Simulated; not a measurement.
Data:

Starting cell, MoSi₂ (MoSi2 type, space group I4/mmm):

```yaml
crystal:
  lattice:
    - [-1.60850, 1.60850, 3.93661]
    - [1.60850, -1.60850, 3.93661]
    - [1.60850, 1.60850, -3.93661]
  atoms:
    - { symbol: Mo, position: [0.00000, 0.00000, 0.00000] }
    - { symbol: Si, position: [0.33511, 0.33511, 0.00000] }
    - { symbol: Si, position: [0.66489, 0.66489, 0.00000] }
```

In this cell atom 1 (Mo, nearest neighbour Si at 2.619 Å; its periodic images, 3.2 Å or more away, move with it) is moved by s towards the nearest neighbour, unit vector (-0.614, -0.614, -0.496); all other atoms and the cell stay fixed.

Level of theory: PBE (plane waves to 420 eV, PAW, scalar-relativistic). k mesh 16×16×16 (Γ-centred), Fermi-Dirac smearing 0.05 eV. The energy includes the smearing's −TS. Left out: 4 of 11 points, with atoms too close for the PAW data. With partly filled bands, energies and forces of such displacements shift with the k mesh and the smearing. MoSi2 is run without spin polarisation. MoSi2 was relaxed with its symmetry unable to fall. The PAW data are the program's earlier set. ΔE is measured from the undisplaced structure.

The scan covers s from -0.474 to 0.474 Å in 7 points.

Question: Is the energy the same for equal positive and negative displacements?

Answer: Even: the same for both signs. With its periodic images moving along, the atom's site symmetry in this cell is 4/mmm.

Question: What force acts on the atom along the line at s = -0.474 Å?

Answer: 7.24 eV/Å.

Question: What is the energy change at s = 0.474 Å?

Answer: 1416 meV/cell.

Question: What is the force constant k = d²E/ds² of this move at s = 0?

Answer: 10.0 eV/Å².

(A displaced cell: forces are minus the slopes of the energy, force constants its curvatures, and phonons follow from these.)
